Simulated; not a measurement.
A starting guess for BAs:

```xyz
2
Lattice="0.0000 2.2061 2.2061 2.2061 0.0000 2.2061 2.2061 2.2061 0.0000" Properties=species:S:1:pos:R:3 pbc="T T T"
As     0.0000     0.0000     0.0000
B      2.2061     2.2061     2.2061
```

Q: What pressure does PBE in a plane-wave PAW code find here?

A: 23.7 GPa.

Q: Cell and atoms are relaxed under the start's symmetry. What changes?

A: The volume grows by 14.4 % and the energy changes by -103 meV/atom; space group Fm-3m. Structure at the end of this first relaxation, on a coarse k-mesh:
```xyz
2
Lattice="0.0000 2.3075 2.3075 2.3075 0.0000 2.3075 2.3075 2.3075 0.0000" Properties=species:S:1:pos:R:3 pbc="T T T"
As     0.0000     0.0000     0.0000
B      2.3075     2.3075     2.3075
```

A made-up cell: these elements were put on the sites of a structure type; neither database checked (COD, Materials Project) lists it. It is not the phase usual at ambient conditions (space group No. 216). The PBE relaxation kept the symmetry of its start; its stability against distortions is not shown here.

Potentials: the later of the program's two PAW sets.
